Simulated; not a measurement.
Values for one crystal, relaxed and computed with an electronic-structure code at the r²SCAN level (PAW); other levels are named.

```yaml
volume_per_atom: 16.31 Å³
electronic_character: metallic (no gap)
mechanical_stability: unstable (C has a negative eigenvalue)
Elastic constants (relaxed ions, GPa): C11 = 285, C12 = 201, C44 = -22.7
Pressure derivative B′: 4.4
Formation energy from the elements (no fitted shifts): 87 kJ/mol-atom
Gap with spin–orbit coupling: none (metallic)
```

Question: Which of these materials gives this?
A) MoRu3, Cu3Au type
B) MoW, rock salt
C) MoPt, rock salt
D) MoRu, rock salt

Answer: D, MoRu, rock salt

Space group Fm-3m (rock salt). The start of the workflow was typed in or built on a structure type; neither database checked (COD, Materials Project) lists it. It is a hypothetical cell, not a known phase of MoRu. The cell was relaxed with r²SCAN under the symmetry of its start. No spin polarisation was allowed. Its formation energy is positive at this level, so it is unstable against the elements, and with its negative C44 it is not even metastable: a shear lowers its energy. As this level gives no gap, shear constants depend on the k-mesh and smearing (Fermi–Dirac, 0.1 eV here). The references are the lowest solids computed at this level, not always the standard phases. Scalar-relativistic: spin–orbit coupling is off unless named, which matters more the heavier the elements.

Potentials: the earlier of the program's two PAW sets. The files were generated under PBE; for other functionals the program regenerates the frozen cores, and for LDA and PBEsol the local potential too.
